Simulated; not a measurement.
## Relaxing PtS-type AcS

Level of theory: DFT, PBE, scalar-relativistic, no spin polarisation; plane waves to 600 eV with PAW datasets, Γ-centred 8×8×6 mesh, 0.05 eV Gaussian smearing. The datasets are the program's generated set soft_2.

The structure was built from a prototype; whether the compound forms in it isn't claimed.

Starting cell:

```
Ac S
1.0
     4.96626    0.00000    0.00000
     0.00000    4.96626    0.00000
     0.00000    0.00000    6.18300
Ac S
2 2
Cartesian
  0.0000 2.4831 0.0000
  2.4831 0.0000 3.0915
  0.0000 0.0000 1.5458
  0.0000 0.0000 4.6373
```

The first steps of the search for zero pressure:

| run | level | k-mesh | kind | V (Å³/atom) | P (GPa) | gap on the mesh (eV) |
| --- | --- | --- | --- | --- | --- | --- |
| 1 | PBE | 4×4×4 | fixed cell | 38.12 | 2.0 | metal |
| 2 | PBE | 4×4×4 | shape and atoms relaxed, volume fixed | 38.12 | 1.1 | metal |

(1) At which volume does PBE reach zero pressure?

Answer:

(1) 38.71 Å³/atom, about 1.5 % over the start.

The steps that followed:

| run | level | k-mesh | kind | V (Å³/atom) | P (GPa) | E − E(final) (meV/atom) | gap on the mesh (eV) |
| --- | --- | --- | --- | --- | --- | --- | --- |
| 3 | PBE | 4×4×4 | shape and atoms relaxed, volume fixed | 38.42 | 0.8 | – | metal |
| 4 | PBE | 4×4×4 | shape and atoms relaxed, volume fixed | 39.13 | 0.0 | – | metal |
| 5 | PBE | 8×8×6 | shape and atoms relaxed, volume fixed | 39.13 | -0.4 | 0.6 | metal |
| 6 | PBE | 8×8×6 | shape and atoms relaxed, volume fixed | 38.97 | -0.2 | 0.2 | metal |
| 7 | PBE | 8×8×6 | shape and atoms relaxed, volume fixed | 38.71 | 0.0 | 0.0 | metal |

The final structure (symmetry read at 0.01 Å). Symmetry: P4_2/mmc, No. 131, tetragonal system. The conventional cell has a = 4.533 Å, b = 4.533 Å, c = 7.535 Å, α = 90.00°, β = 90.00°, γ = 90.00°. Around Ac (site symmetry mmm) lie 4 S at 2.95 Å. Around S (site symmetry -4m2) lie 4 Ac at 2.95 Å. (Neighbours are counted to 15 % beyond the shortest distance.)

```
atom  site  symmetry       x       y       z
  Ac    2c      mmm.  0.0000  0.5000  0.0000
   S    2e      -4m2  0.0000  0.0000  0.2500
```

- At the final geometry the gap, band path included, is zero (metallic).
- The equation of state gives B0 = 42 GPa and B0′ = 3.8.
- Against the elements' standard states, run alike and uncorrected, the formation energy is -1.64 eV/atom.
- The runs in the table took roughly 9 core-minutes.

**Why it comes out so.**

A formal count (Ac³⁺, S²⁻) leaves 1 electron a formula unit beyond the anions' closed shells. It goes into the bands above the anion p states, which fits the metal found.

Scalar-relativistic only: spin–orbit splittings of the heavy atoms' levels are missing.
